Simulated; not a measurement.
**Profile along the Cd–Au line in CdAu3 (Cu3Au type)**

CdAu$_{3}$ (Cu3Au type), conventional cell a = 4.120 Å, b = 4.120 Å, c = 4.120 Å, α = 90.00°, β = 90.00°, γ = 90.00°. The calculation uses the primitive cell of 4 atoms, to which meshes and values per cell refer.

Fields along a shortest Cd–Au line of a {100} plane (2.91 Å), from Cd to Au, interpolated on the slice's grid (step about 0.1 Å). These are PBEsol (plane waves to 420 eV, PAW, scalar-relativistic) values and carry that method's errors. k mesh 11×11×11. Near the nuclei the fields are pseudised (PAW); where an atom keeps semicore shells as valence, they peak there. CdAu3 was relaxed with its symmetry unable to fall. Spin-orbit coupling is left out, though Au is heavy. The relaxation of CdAu3 began in P4/mmm and ended in this group. This structure of CdAu3 comes from the Materials Project and wasn't matched to a measured cell, so whether it has been observed is unchecked.

| distance from Cd (Å) | valence electron density (e/Å³) | electron localisation function |
|---|---|---|
| 0.00 | 26.56 | x |
| 0.15 | 24.28 | x |
| 0.29 | 18.58 | x |
| 0.44 | 11.90 | x |
| 0.58 | 6.36 | 0.52 |
| 0.73 | 2.85 | 0.42 |
| 0.87 | 1.17 | 0.31 |
| 1.02 | 0.54 | 0.21 |
| 1.16 | 0.32 | 0.15 |
| 1.31 | 0.24 | 0.16 |
| 1.46 | 0.24 | 0.20 |
| 1.60 | 0.29 | 0.24 |
| 1.75 | 0.44 | 0.28 |
| 1.89 | 0.74 | 0.35 |
| 2.04 | 1.56 | 0.43 |
| 2.18 | 3.40 | 0.51 |
| 2.33 | 5.85 | 0.56 |
| 2.47 | 8.70 | x |
| 2.62 | 11.63 | x |
| 2.76 | 14.01 | x |
| 2.91 | 15.06 | x |

x: too close to a nucleus for the ELF to mean much.

Density on the Cd–Au line (2.91 Å) at its density minimum, 1.4 Å from Cd: 0.23 e/Å³. ELF at that point: 0.2.
